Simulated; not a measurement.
**Is this Be₃CdS₄ stable against decomposition?**

Computed with DFT PBE, scalar-relativistic, plane waves, PAW. All cells share a 420 eV cutoff and Γ-centred k meshes spaced about 0.3 Å⁻¹ or finer (0.25 for metals, 2π included). No spin polarisation.

The zero of energy is the elements' standard structures at the same level; no fitted shifts are applied.

All energies are static (0 K, no zero-point motion). The reference form of S is held partly by dispersion forces, which this level lacks.

The competitors are the elements and 4 reference phases of this chemical system (from databases or known types: BeS, Cd2S, CdS, CdS2), relaxed at the same level; other known phases may be missing.

The candidate was reached from: a cell proposed by chemical analogy.

Space group Pmn2_1 (No. 31). a = 7.262 Å, b = 6.250 Å, c = 5.945 Å, α = 90.00°, β = 90.00°, γ = 90.00°
| atom | site | symmetry | x | y | z |
| --- | --- | --- | --- | --- | --- |
| Be | 2a | m.. | 0.5000 | 0.8152 | 0.9995 |
| Be | 4b | 1 | 0.7495 | 0.3393 | 0.9992 |
| Cd | 2a | m.. | 0.5000 | 0.1617 | 0.5044 |
| S | 2a | m.. | 0.5000 | 0.7836 | 0.3575 |
| S | 4b | 1 | 0.7785 | 0.3528 | 0.3567 |
| S | 2a | m.. | 0.5000 | 0.1540 | 0.9267 |

Problem. Into what would it decompose?

Solution. Its formation energy is -0.914 eV/atom. The lowest competing mixture at this composition is this:

```
phase       space group  source  share of atoms  ΔE_f (eV/atom)
  BeS   F-43m (No. 216)     COD          0.7500          -1.070
  CdS  P6_3mc (No. 186)     COD          0.2500          -0.660
```

The mixture lies at -0.968 eV/atom, and the candidate lies 54 meV/atom above it. The candidate matches no cell in the subsets of the Crystallography Open Database and the Materials Project at hand. It is metastable at best. Phonons aren't part of this comparison.
